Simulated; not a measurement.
BaGaSiH in space group P3m1 (No. 156; Ba on 1a, Ga on 1c, Si on 1b, H on 1c) under volume change, PBE (plane waves, PAW), shape and atoms relaxed at each volume.

```csv
V (Å³/atom),E − E(relaxed) (meV/atom),P (GPa)
19.070,27.9,5.13
19.698,11.8,3.16
20.327,2.8,1.46
20.956,0.0,0.00
21.584,2.5,-1.26
22.213,9.6,-2.34
22.842,20.7,-3.25
```

**Question.** What does a third-order Birch–Murnaghan fit give for V₀, B₀ and B′?

**Answer.** V₀ = 20.96 Å³/atom, B₀ = 45.0 GPa, B′ = 4.0.

The first step of the workflow began from a Materials Project structure, measured or hypothetical; the Crystallography Open Database files this formula in space group No. 156, but the cells were not matched. Whether it is the stable phase at ambient conditions was not checked. The cell was relaxed with PBE under the symmetry of its start; its stability against distortions is not shown here. Scalar-relativistic: spin–orbit coupling is off unless named, which matters more the heavier the elements.

Potentials: the later of the program's two PAW sets.
